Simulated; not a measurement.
Data:

Te:
Space group Fd-3m, origin choice 1 (No. 227); a = b = c = 7.0565 Å, α = β = γ = 90.00°

```tsv
atom	site	symmetry	x	y	z
Te	8b	-43m	0.5000	0.5000	0.5000
```
(The calculation used a cell of 2 atoms; values per cell refer to that cell.)

This is the PBEsol-relaxed structure.

**Question.** All from PBEsol (plane waves, PAW), unless another level is named. Predict the electronic character.

**Answer.** metallic (no gap).

**Question.** Give the density of states at the Fermi level.

**Answer.** 1.1 states/eV per atom (mean over ±0.08 eV).

The start of the workflow was typed in or built on a structure type; neither database checked (COD, Materials Project) lists it. It is not the phase usual at ambient conditions (space group No. 152). The PBEsol relaxation kept the symmetry of its start; its stability against distortions is not shown here. Scalar-relativistic: spin–orbit coupling is off unless named, which matters more the heavier the elements.

Potentials: the earlier of the program's two PAW sets. The files were generated under PBE; for other functionals the program regenerates the frozen cores, and for LDA and PBEsol the local potential too.
